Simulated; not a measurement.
The relaxed structure here is a generated cell of Cd: the first start was made by a random draw of sites in a space group, and the end was not matched to a known phase here, so it may be hypothetical. Known forms of Cd include space group No. 194.

The end point of a relaxation of Cd. All values below come from r2SCAN (plane waves to 500 eV, PAW, scalar-relativistic).

```cif
data_Cd4
_chemical_formula_sum 'Cd4'
_space_group_name_H-M_alt 'P 1'
_space_group_IT_number 1
_cell_length_a 5.46640
_cell_length_b 5.46640
_cell_length_c 5.40799
_cell_angle_alpha 90.000
_cell_angle_beta 90.000
_cell_angle_gamma 90.000
loop_
_space_group_symop_operation_xyz
  'x, y, z'
loop_
_atom_site_label
_atom_site_type_symbol
_atom_site_fract_x
_atom_site_fract_y
_atom_site_fract_z
_atom_site_occupancy
Cd1 Cd 0.00000 0.50000 0.50000 1
Cd2 Cd 0.50000 0.00000 0.00000 1
Cd3 Cd 0.00000 0.00000 0.00000 1
Cd4 Cd 0.00000 0.00000 0.50000 1
```

Q: Determine the symmetry and give the standard cell with its independent sites.

A: Space group P4₂/mmc (No. 131); a = b = 5.466 Å, c = 5.408 Å, α = β = γ = 90.00°

| atom | site | symmetry | x | y | z |
|---|---|---|---|---|---|
| Cd | 2d | mmm. | 0.5000 | 0.0000 | 0.0000 |
| Cd | 2a | mmm. | 0.0000 | 0.0000 | 0.0000 |

Q: Give the shortest distances between elements (the closest pairs, up to four, under 3.6 Å).

A: Cd–Cd 2.70 Å.

```yaml
volume_per_atom: 40.40 Å³
band_gap: zero (metallic)
Density of states at the Fermi level: about 0.38 states/eV/atom (0.05 eV Fermi–Dirac broadening, 9×9×9 k-mesh)
```

No spin polarisation in the result.

The run could not lose the symmetry of its start: the end is stationary, and may be a saddle point rather than a minimum.

All atoms sit on sites fixed by symmetry, so only the cell could relax.
